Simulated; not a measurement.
## How far is this La2Ta2O from the hull?

These are results of DFT PBE, scalar-relativistic, plane waves, PAW, not measurements. All cells share a 420 eV cutoff and Γ-centred k meshes spaced about 0.3 Å⁻¹ or finer (0.25 for metals, 2π included). No spin polarisation.

Energies over the elements count from the elements' standard structures at the same level (O₂ as a molecule), with no fitted energy shifts.

All energies are static (0 K, no zero-point motion). These runs have no spin–orbit coupling, which can matter for Ta.

The competitors are the elements and 13 reference phases of this chemical system (from databases or known types, among them La2O3, La3TaO7, LaO, LaO2, LaTa7O19, LaTaO4, Ta2O3, Ta2O5), relaxed at the same level; some compounds that the part of the Crystallography Open Database at hand lists (LaTa3O9, Ta2O, Ta3O8) aren't among them, so the margin is a lower bound.

The candidate was reached from: a cell proposed by chemical analogy.

```cif
data_structure
_symmetry_space_group_name_H-M 'P4/nmm:1'
_symmetry_Int_Tables_number 129
_cell_length_a 3.7643
_cell_length_b 3.7643
_cell_length_c 18.1858
_cell_angle_alpha 90.000
_cell_angle_beta 90.000
_cell_angle_gamma 90.000
_cell_volume 257.70
loop_
_atom_site_label
_atom_site_type_symbol
_atom_site_symmetry_multiplicity
_atom_site_Wyckoff_symbol
_atom_site_fract_x
_atom_site_fract_y
_atom_site_fract_z
_atom_site_occupancy
La1 La 2 c 0.00000 0.50000 0.92578 1
La2 La 2 c 0.00000 0.50000 0.27781 1
Ta1 Ta 2 c 0.50000 0.00000 0.39065 1
Ta2 Ta 2 c 0.50000 0.00000 0.54128 1
O1 O 2 a 0.50000 0.50000 0.00000 1
```

The lowest competing mixture at this composition:

| phase | space group | source | share of atoms | ΔE_f (eV/atom) |
| --- | --- | --- | --- | --- |
| La | - | element | 0.2667 | 0.000 |
| Ta | - | element | 0.4000 | -0.0011 |
| La2O3 | Ia-3 (No. 206) | COD | 0.3333 | -3.419 |

The lowest database cell of Ta (-0.0011) lies slightly below the reference, hence the non-zero entry.

**Question.** What are the hull's energy here, the candidate's formation energy and its margin?

**Answer.** The hull lies at -1.140 eV/atom, the weighted sum of the last column. The candidate has -0.833 eV/atom, which is at least 0.31 eV/atom above it. The candidate matches no cell in the subsets of the Crystallography Open Database and the Materials Project at hand. The margin is far too high for a likely synthesis.
